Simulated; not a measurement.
SiRu (CsCl type, space group No. 221) at seven volumes, LDA (plane waves, PAW), scaled uniformly. One row is withheld.

```tsv
V (Å³/atom)	P (GPa)
11.019	33.94
11.382	?
11.745	9.44
12.109	0.00
12.472	-7.92
12.835	-14.70
13.198	-20.26
```

Task: Fit the shown pressures and predict the withheld one.

Result: P = (3/2)B₀(x^(7/2) − x^(5/2))[1 + (3/4)(B′ − 4)(x − 1)] with x = (V₀/V)^(2/3). Least squares on the six rows gives V₀ = 12.109 Å³/atom, B₀ = 288 GPa, B′ = 4.70. At V = 11.382, x = 1.0421 and P = 20.63 GPa. The run itself gave 20.63 GPa.

Space group Pm-3m (CsCl type). The first step of the workflow began from a Materials Project structure, measured or hypothetical; the Crystallography Open Database copy checked does not list it. Its standing as an ambient phase is unchecked. The cell was relaxed with LDA under the symmetry of its start; whether a distortion lowers the energy is not shown. No spin polarisation was allowed.

Potentials: the earlier of the program's two PAW sets. The files were generated under PBE; for other functionals the program regenerates the frozen cores, and for LDA and PBEsol the local potential too.
